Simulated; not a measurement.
## How the vibrations of Ga change with volume

The calculation used an electronic-structure code, DFT LDA, scalar-relativistic, plane waves, PAW. Plane waves to 420 eV; Γ-centred k mesh 16×16×14; Fermi-Dirac smearing of 0.15 eV. No spin polarisation. Phonons by linear response, acoustic sum rule imposed.

Equilibrium structure at this level:
```cif
data_structure
_symmetry_space_group_name_H-M 'Cmcm'
_symmetry_Int_Tables_number 63
_cell_length_a 2.7004
_cell_length_b 7.8140
_cell_length_c 3.2870
_cell_angle_alpha 90.000
_cell_angle_beta 90.000
_cell_angle_gamma 90.000
_cell_volume 69.36
loop_
_atom_site_label
_atom_site_type_symbol
_atom_site_symmetry_multiplicity
_atom_site_Wyckoff_symbol
_atom_site_fract_x
_atom_site_fract_y
_atom_site_fract_z
_atom_site_occupancy
Ga1 Ga 4 c 0.50000 0.63364 0.25000 1
```

In a metal, frequencies depend on the k mesh and the smearing, soft modes most.

Cells at 0.98 and 1.02 times the equilibrium volume were relaxed in shape and atoms as far as symmetry leaves them free; γ = −d ln ν / d ln V, modes matched by rank.

Question: Give the optical frequencies at Γ (cm⁻¹) at the three volumes and the mode Grüneisen parameters.

Answer:
```
0.98 V    V  1.02 V     γ  degeneracy
    49   47      44  2.50           1
   129  124     119  2.06           1
   202  194     187  1.93           1
```

Question: What pressures hold the two strained cells, and what bulk modulus follows?

Answer: 1.41 GPa at 0.98 V and -1.24 GPa at 1.02 V, so B = −dP/d ln V ≈ 66 GPa.

This form isn't the element's structure at ambient conditions.

Wall time of the runs, where recorded: LDA fixed-volume relaxation (2 runs, 2 atoms), 81 to 87 s each; LDA cell relaxation (2 atoms), 89 s; LDA phonon run (3 runs), 2.6 to 2.7 min each. They ran on one thread of Arm Neoverse V1. Launch command: `dft run input.yaml --threads 1 --pin off --max-ram 3072MiB --backend cpu --events-out ev --progress --plain --runs-dir out`. Each time covers all that its run computed. The hosts were shared with other jobs. The program was a development build.
